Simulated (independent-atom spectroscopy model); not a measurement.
X-ray reflectivity of W / VO₂ / InP

Simulated: specular X-ray reflectivity by Parratt recursion with Névot-Croce roughness and Henke factors; no beam divergence or background; θ is the grazing angle of incidence, not 2θ. Photon energy 6930.3 eV; layers from the top.

```
layer  density (g/cm³)  thickness (nm)  roughness of its top (nm)
    W            18.69            2.41                       0.32
  VO₂             4.46            21.6                       0.71
  InP             4.81       substrate                       0.36
```

(θ (°), log₁₀ R): (0.100, -0.02), (0.150, -0.03), (0.200, -0.04), (0.250, -0.06), (0.300, -0.08), (0.350, -0.18), (0.400, -0.35), (0.450, -0.48), (0.500, -0.60), (0.550, -0.69), (0.600, -0.79), (0.650, -0.89), (0.700, -0.98), (0.750, -1.06), (0.800, -1.16), (0.850, -1.26), (0.900, -1.34), (0.950, -1.43), (1.000, -1.52), (1.050, -1.62), (1.100, -1.72), (1.150, -1.81), (1.200, -1.91), (1.250, -2.01), (1.300, -2.11), (1.350, -2.21), (1.400, -2.31), (1.450, -2.42), (1.500, -2.53), (1.550, -2.63), (1.600, -2.74), (1.650, -2.86), (1.700, -2.97), (1.750, -3.07), (1.800, -3.17), (1.850, -3.28), (1.900, -3.39), (1.950, -3.47), (2.000, -3.54), (2.050, -3.63)

The reflectivity stays below one half from 0.4° on. Away from its ends the grid shows no minima deeper than 0.02 in log₁₀ R, and log₁₀ R is -3.6 at 2.05°.
